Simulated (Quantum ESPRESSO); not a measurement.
Quadrupole interaction in LuI3

```xyz
8
Lattice="11.1253 0.0000 0.0000 -5.5627 9.6348 0.0000 0.0000 0.0000 3.9154" Properties=species:S:1:pos:R:3 pbc="T T T"
Lu     0.0000     6.4232     2.9365
Lu     5.5627     3.2116     0.9788
I      0.0000     4.1560     0.9788
I      5.5627     5.4788     2.9365
I      7.5261     2.0780     2.9365
I     -1.9635     7.5568     0.9788
I      1.9635     7.5568     0.9788
I      3.5992     2.0780     2.9365
```
The cell comes from the Materials Project (a computed structure). It is LuI3 in P6₃/mmc; whether this form has been observed was not checked. Stability against distortions was not tested. Forces on the atoms reach 0.21 eV/Å at this level. The layers lie 4.2 Å apart; this gap hangs on dispersion, and neither it nor the stacking was checked against the measured crystal. The run has no spin polarisation.

Convention: |Vzz| is the largest principal value, η_Q = (Vxx − Vyy)/Vzz, |C_Q| = |eQVzz/h|. Cores are frozen. Lu, I had no test against all-electron runs. Spin–orbit coupling is left out, a limit on Lu, I. The structure is static (0 K, no zero-point motion).

Quadrupole moments taken as inputs (sizes, barn, from the tables of PySCF and pymatgen): ¹⁷⁵Lu 3.49, ¹²⁷I 0.696.

### Question
What do the calculations give at each independent site (field gradients by the PAW reconstruction of the field gradient on a scalar-relativistic PBE ground state (a modified build of Quantum ESPRESSO, JTH datasets), 22.5 Ha, k-mesh 3×3×6 through Γ)?

### Answer
```json
[
 {"site": "Lu (atoms 1, 2)", "site symmetry": "-6m2", "Vzz (a.u.)": "-1.426", "η_Q": "0.00", "∣C_Q∣ (MHz)": "1170 (¹⁷⁵Lu)"},
 {"site": "I (atoms 3, 4, 5, 6, 7, 8)", "site symmetry": "mm2", "Vzz (a.u.)": "-2.264", "η_Q": "0.03", "∣C_Q∣ (MHz)": "370 (¹²⁷I)"}
]
```
